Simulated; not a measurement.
Input:

Input:
```yaml
crystal:
  lattice:
    - [2.6234074803, 0.0, 0.0]
    - [0.0, 2.6234074803, 0.0]
    - [0.0, 0.0, 2.6234074803]
  atoms:
    - { symbol: Mg, position: [0.0, 0.0, 0.0] }
    - { symbol: O, position: [0.5, 0.5, 0.5] }
kpoints:
  mp_grid: { grid: [10, 10, 10] }
  band_path:
    path:
      - [[0.0, 0.0, 0.0], [0.0, 0.5, 0.0], [0.5, 0.5, 0.0], [0.0, 0.0, 0.0], [0.5, 0.5, 0.5], [0.0, 0.5, 0.0]]  # Γ-X-M-Γ-R-X
      - [[0.5, 0.5, 0.5], [0.5, 0.5, 0.0]]  # R-M
      - [VBM, CBM]
    npoints: 18
hamiltonian:
  xc: r2scan
  pseudopotentials: { kind: paw }
scf:
  n_extra_bands: 8
  convergence: { dr2_threshold: 0.0000000001 }
  occupations: { method: fixed }
checkpoint: { write: static.run }
output:
  forces: true
  stress: true
  eigenvalues: true
  cutoff_correction: 700 eV
  dos:
    e_range: [-15.0, 12.0]
    de: 0.05
    nscf_kmesh: { grid: [16, 16, 16] }
    projected: { site_lists: { cell: [Mg, O] } }
```

Output (shortened):

```
Pseudopotential: Mg, paw, valence charge 10
Pseudopotential: O, paw, valence charge 6
Functional definition: r2SCAN
Crystal: 2 atoms, lattice volume = 18.055 Å³
Basis set: ecut = 500 eV, 461 PW (Γ), exchange–correlation on 80×80×80 points (64 copies of the dense FFT grid, shifted against one another)
Bands: 16, of which v1, the nominal top of the filled ones, is band 8 counted from 1 (7 counted from 0)
Symmetry: 48 space group operations
Space group: Pm-3m (ITA 221), of the structure as read, at distance tolerance 2.6e-5 Å
k-points: 56 of 1000
SCF iter   1: F=—  HF=-2496.609302 eV  |F-HF|=—  |Δ(HF+E_count)|=         —  Δρ=9.92e-3  dr2=1.26e-2  dr2_τ=6.34e-2  ethr=1.77e-3  ⟨swp⟩=4.4  Hψ=4248  notcnv=0  defer=277
preconditioner: auto → none
SCF iter   2: F=—  HF=-2496.714045 eV  |F-HF|=—  |Δ(HF+E_count)|=   1.05e-1  Δρ=4.99e-3  dr2=2.10e-3  dr2_τ=2.53e-4  ethr=7.86e-5  ⟨swp⟩=2.6  Hψ=1905  notcnv=0  defer=312
SCF iter   3: F=—  HF=-2496.714055 eV  |F-HF|=—  |Δ(HF+E_count)|=   1.03e-5  Δρ=1.00e-3  dr2=8.33e-5  dr2_τ=1.41e-5  ethr=1.31e-5  ⟨swp⟩=2.0  Hψ=925  notcnv=0  defer=325
SCF iter   4: F=—  HF=-2496.714051 eV  |F-HF|=—  |Δ(HF+E_count)|=   3.93e-6  Δρ=6.76e-5  dr2=4.96e-7  dr2_τ=7.60e-8  ethr=5.20e-7  ⟨swp⟩=2.5  Hψ=1298  notcnv=0  defer=308
SCF iter   5: F=—  HF=-2496.714051 eV  |F-HF|=—  |Δ(HF+E_count)|=   2.45e-7  Δρ=6.78e-5  dr2=7.56e-7  dr2_τ=6.32e-8  ethr=3.10e-9  ⟨swp⟩=2.0  Hψ=1026  notcnv=0  defer=94
SCF iter   6: F=—  HF=-2496.714051 eV  |F-HF|=—  |Δ(HF+E_count)|=   1.88e-7  Δρ=1.30e-5  dr2=2.53e-8  dr2_τ=2.26e-9  ethr=3.10e-9  ⟨swp⟩=2.0  Hψ=907  notcnv=0  defer=94
SCF iter   7: F=-2496.714051 eV  HF=-2496.714051 eV  |F-HF|=2.36e-11  |Δ(HF+E_count)|=   3.27e-9  Δρ=9.81e-7  dr2=9.44e-11  dr2_τ=7.22e-12  ethr=1.00e-12  ⟨swp⟩=8.3  Hψ=4786  notcnv=0
SCF 1 converged in 7 iterations: F = -2496.714051 eV  dr2 = 9.44e-11
NSCF: frozen V_eff on 20 k-points
NSCF: frozen V_eff on 20 k-points
NSCF: frozen V_eff on 20 k-points
NSCF: frozen V_eff on 17 k-points
NSCF: frozen V_eff on 8 k-points
NSCF: frozen V_eff on 8 k-points
NSCF: frozen V_eff on 8 k-points
NSCF: frozen V_eff on 8 k-points
NSCF: frozen V_eff on 8 k-points
NSCF: frozen V_eff on 3 k-points
NSCF: frozen V_eff on 129 k-points
NSCF: frozen V_eff on 165 k-points
SCF converged after 7 iterations
Free energy (F): -2496.714051 eV
Harris-Foulkes:  -2496.714051 eV  (|F-HF|=2.36e-11)
Internal energy: -2496.714051 eV  (E = F + TS)
E sigma→0 (E₀):  -2496.714051 eV
Estimated correction to a cutoff of 700 eV: -0.004851 eV
Fermi energy:    9.929207 eV
--- Per-component energies (eV) ---
  E_band       = -306.015861
  E_kinetic    = 256.162479
  E_local      = -1540.726059  (includes V_loc(G=0)·N_el)
  E_nonlocal   = 142.595144
  E_hartree    = 527.673795
  E_xc         = -103.052797
  E_vxc        = -148.827580  (∫ρ·V_xc dr)
  E_paw        = -456.194695  (= ΣΔE_a)
  E_vpaw       = -80.230836  (= ΣTr[D̂ρ^β])
  E_aug_tail   = 0.000898  (compensation charges beyond the density's cutoff)
  E_vtau       = 9.662686  (kinetic-family band-sum trace: ∫τ·v_τ [+ j·A + Jᵃ·Aᵃ] dr)
  E_ewald      = -1323.114666
  E_core_change = -0.058149  (= ΣΔE_core)
  E_smearing   =  0.000000  (= −TS)
  E_closure    = 0.000000  (closes the sum)
  Σ components = -2496.714051   (vs F -2496.714051, Δ=0.00e0)
  [band-id]    e_kinetic+e_local+e_nonlocal+2·e_hartree+e_vxc+e_vpaw+e_augmentation_tail+e_vtau = -306.015679   (vs E_band -306.015861, Δ=1.82e-4)
--- Forces (eV/Å), atoms counted from 1 ---
  atom   1  Mg     0.00000000     0.00000000     0.00000000
  atom   2  O      0.00000000     0.00000000     0.00000000
  max |Σ_I F_I| component: 0.0 eV/Å
--- Stress (GPa, compression-positive) ---
        0.001529       0.000000       0.000000
        0.000000       0.001529       0.000000
        0.000000       0.000000       0.001529
  P = ⅓ Tr σ = 0.0015 GPa (0.015 kbar)
--- Band table (eV; the first three rows and the last of 56) ---
  k-point 0: bands = ["-67.6330", "-32.6786", "-32.6786", "-32.6786", "-9.6520", "8.8751", "8.8751", "8.8751", "13.4201", "21.3919", "21.3919", "31.8665", "31.8665", "31.8665", "38.7988", "38.7988"]
  k-point 1: bands = ["-67.6318", "-32.6913", "-32.6774", "-32.6774", "-9.5501", "8.0622", "8.9173", "8.9173", "14.0086", "21.6073", "21.6324", "31.6588", "31.6588", "32.0214", "37.8663", "37.8663"]
  k-point 2: bands = ["-67.6286", "-32.7245", "-32.6744", "-32.6744", "-9.2693", "6.4504", "9.0298", "9.0298", "15.1211", "21.9676", "22.2494", "31.0505", "31.0505", "32.8196", "35.8943", "36.4995"]
  k-point 55: bands = ["-67.5965", "-32.7705", "-32.7705", "-32.7705", "-6.6858", "6.1456", "6.1456", "6.1456", "18.3994", "18.3994", "18.3994", "27.9108", "30.2832", "30.2832", "30.2832", "47.8338"]
```

Cost: very roughly 15 core-seconds on shared cores.

This is a known high-pressure phase of the composition, computed here at zero pressure and temperature. Symmetry was held in the r²SCAN relaxation. At this level the phase is mechanically unstable.

Potentials: the later of the program's two PAW sets.

The program is a plane-wave DFT code.
